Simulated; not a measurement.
In r²SCAN in a plane-wave PAW code, MoPt$_{2}$ in the orthorhombic phase (Immm; Mo on 2a, Pt on 4i) relaxes to a = 2.758 Å, b = 3.956 Å, c = 8.308 Å. Mo has 12 nearest neighbours from 2.76 Å (cuboctahedral); Pt has 12 nearest neighbours from 2.71 Å (cuboctahedral). Its formation energy from the elements is -0.39 eV/atom, with no fitted shifts.

Electronic character: metallic (no gap).

The first step of the workflow began from a Materials Project structure, measured or hypothetical; the Crystallography Open Database files this formula in space group No. 71, but the cells were not matched. Its standing as an ambient phase is unchecked. The r²SCAN relaxation kept the symmetry of its start; its stability against distortions is not shown here. The run is not spin-polarised. Axis ratios of metals converge slowly with the k-mesh, so a and c are less sure than the volume. The references are the lowest solids computed at this level, not always the standard phases. Scalar-relativistic: spin–orbit coupling is off unless named, which matters more the heavier the elements.

Potentials: the later of the program's two PAW sets.
